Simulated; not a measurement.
Phonons of a relaxed structure of Al by density-functional perturbation theory (low response-accuracy setting, no LO–TO term) at Γ and zone-boundary points with q components 0 or ½ of the primitive reciprocal vectors. These are r2SCAN (plane waves to 500 eV, PAW, scalar-relativistic) values and carry that method's errors. Γ-centred k-mesh 16×16×16, Fermi–Dirac smearing 0.05 eV. The values are rounded to 5 cm⁻¹; in metals and narrow-gap cells they move by 10 % and more with mesh and smearing.

```xyz
1
Lattice="0.0000 1.9964 1.9964 1.9964 0.0000 1.9964 1.9964 1.9964 0.0000" Properties=species:S:1:pos:R:3 pbc="T T T"
Al     1.9964     1.9964     1.9964
```

Space group Fm-3m (No. 225), fcc (Cu type).

Q: Are there soft modes? Where, and how strong?

A: No instability shows at these points (nothing beyond 15i cm⁻¹, the threshold used here). Other wavevectors were not sampled, so this does not prove stability.

Q: Give the phonon wavenumbers.

A: 
```json
[
 {"q": "Γ", "wavenumbers (cm⁻¹; i marks imaginary)": "0 (×3)"},
 {"q": "L (½, 0, 0)", "wavenumbers (cm⁻¹; i marks imaginary)": "160 (×2), 345"},
 {"q": "X (½, ½, 0)", "wavenumbers (cm⁻¹; i marks imaginary)": "225 (×2), 350"}
]
```

No spin polarisation in the result.
